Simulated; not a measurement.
**Cs₃Al₂F₉, one structure, two calculations**

Cell: a structure deposited in the COD, ions relaxed with PBE at fixed cell.

Space group P6_3/mmc (No. 194); a = 6.2535, c = 14.7193 Å, γ = 120.00°.

| site | Wyckoff | site symmetry | x | y | z |
| --- | --- | --- | --- | --- | --- |
| Cs1 | 2d | -6m2 | 0.3333 | 0.6667 | 0.7500 |
| Cs3 | 4f | 3m. | 0.3333 | 0.6667 | 0.4359 |
| Al | 4e | 3m. | 0.0000 | 0.0000 | 0.1566 |
| F11 | 6h | mm2 | 0.1275 | 0.2550 | 0.2500 |
| F17 | 12k | .m. | 0.2854 | 0.1427 | 0.0997 |

One atom of each set is listed.

First run. Method: Kohn–Sham DFT, PBE, plane waves and PAW, scalar-relativistic, 420 eV cutoff, Γ-centred 4×4×2 k-points, Fermi–Dirac smearing 0.02 eV.

```tsv
site	V_zz (10²¹ V/m²)	η
Cs1	-2.04	0.00
Cs3	4.49	0.00
Al	0.84	0.00
F11	-6.58	0.28
F17	6.81	0.24
```

Second run. The same atoms and settings, except that the functional is r2SCAN and the cutoff is 500 eV.

Q: What does the second run give?

A: 

```tsv
site	V_zz	η	change of V_zz
Cs1	-2.28	0.00	-0.24
Cs3	4.73	0.00	+0.24
Al	0.85	0.00	+0.01
F11	-6.63	0.28	-0.05
F17	6.75	0.23	-0.06
```

The largest change of V_zz is on Cs1, from -2.04 to -2.28. In per cent, |V_zz| changes by +5 to +12 on Cs, +2 on Al, -1 to +1 on F (all sites that start above 0.5).

Without spin–orbit coupling (the program notes it for Cs) the gradients can shift by some per cent, and by up to a factor of two, as the program warns. The database positions were far from equilibrium, so the relaxed structure may not be the compound's real one.
For the second run: The largest force is 0.4 eV/Å, so the atoms aren't at the calculated equilibrium and relaxing them would move these values. With these PAW files V_zz is typically within 2 to 3 % of all-electron values, but misses above 10 % occur on Al.

Cost: of two timed runs behind this (inputs of 28 atoms), the shorter needed 92 s of wall time and the longer 2.5 min, on 2 threads of Arm Neoverse N1. Launch command: `dft run input.yaml --threads 2 --pin off --max-ram 5120MiB --backend cpu --events-out ev --progress --plain --runs-dir out`. The hosts were shared, so the times are rough. The program was a development build.
